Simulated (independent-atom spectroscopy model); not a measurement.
## X-ray reflectivity of TiSi₂ / GaN

Simulated: specular X-ray reflectivity by Parratt recursion with Névot-Croce roughness and Henke factors; no beam divergence or background; θ is the grazing angle of incidence, not 2θ. Photon energy 10000 eV; layers from the top.

```
layer  density (g/cm³)  thickness (nm)  roughness of its top (nm)
TiSi₂             3.65            6.59                       0.64
  GaN             6.15       substrate                       0.49
```

```
θ (°)  log₁₀ R
  0.1    -0.01
 0.15    -0.02
  0.2    -0.04
 0.25    -0.09
  0.3    -1.76
 0.35    -2.84
  0.4    -2.44
 0.45    -2.34
  0.5    -2.38
 0.55    -2.51
  0.6    -2.70
 0.65    -2.96
  0.7    -3.29
 0.75    -3.74
  0.8    -4.30
 0.85    -4.58
  0.9    -4.33
 0.95    -4.15
    1    -4.08
 1.05    -4.11
  1.1    -4.21
 1.15    -4.39
  1.2    -4.65
 1.25    -5.01
  1.3    -5.57
 1.35    -6.43
  1.4    -6.14
 1.45    -5.70
  1.5    -5.51
 1.55    -5.46
  1.6    -5.51
 1.65    -5.63
  1.7    -5.83
 1.75    -6.13
  1.8    -6.56
 1.85    -7.29
  1.9    -8.40
 1.95    -7.34
    2    -6.98
 2.05    -6.85
  2.1    -6.84
 2.15    -6.91
  2.2    -7.06
 2.25    -7.28
  2.3    -7.58
 2.35    -7.97
  2.4    -8.39
 2.45    -8.52
  2.5    -8.37
 2.55    -8.25
  2.6    -8.22
 2.65    -8.26
  2.7    -8.37
 2.75    -8.53
  2.8    -8.74
 2.85    -8.99
```

The reflectivity stays below one half from 0.3° on. Away from its ends the grid shows 5 minima deeper than 0.02 in log₁₀ R, and log₁₀ R is -9.0 at 2.85°.
